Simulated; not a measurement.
CaO (rock salt, space group No. 225) at seven volumes, DFT-PBEsol with PAW potentials, scaled uniformly. One row is withheld.

```json
[
 {"V (Å³/atom)": "12.320", "P (GPa)": "13.40", "gap on the k-mesh (eV)": "3.47"},
 {"V (Å³/atom)": "12.726", "P (GPa)": "8.18", "gap on the k-mesh (eV)": "3.50"},
 {"V (Å³/atom)": "13.132", "P (GPa)": "3.76", "gap on the k-mesh (eV)": "3.52"},
 {"V (Å³/atom)": "13.539", "P (GPa)": "-0.01", "gap on the k-mesh (eV)": "3.54"},
 {"V (Å³/atom)": "13.945", "P (GPa)": "-3.21", "gap on the k-mesh (eV)": "3.56"},
 {"V (Å³/atom)": "14.351", "P (GPa)": "-5.93", "gap on the k-mesh (eV)": "3.57"},
 {"V (Å³/atom)": "14.757", "P (GPa)": "?", "gap on the k-mesh (eV)": "?"}
]
```

Q: Fit the shown pressures and predict the withheld one.

A: P = (3/2)B₀(x^(7/2) − x^(5/2))[1 + (3/4)(B′ − 4)(x − 1)] with x = (V₀/V)^(2/3). Least squares on the six rows gives V₀ = 13.538 Å³/atom, B₀ = 116 GPa, B′ = 4.39. At V = 14.757, x = 0.9441 and P = -8.28 GPa. The run itself gave -8.24 GPa.

Q: Do the same for the gap.

A: A parabola in y = ln(V/V₀) gives E_g = 3.54 + (0.6)y + (-2)y² eV; at y = 0.0862 that is 3.58 eV. The run gave 3.57 eV.

Space group Fm-3m (rock salt). The cell was relaxed with PBEsol under the symmetry of its start. The volume moved by -56 % from the start of the relaxation.

Potentials: the earlier of the program's two PAW sets. The files were generated under PBE; for other functionals the program regenerates the frozen cores, and for LDA and PBEsol the local potential too.
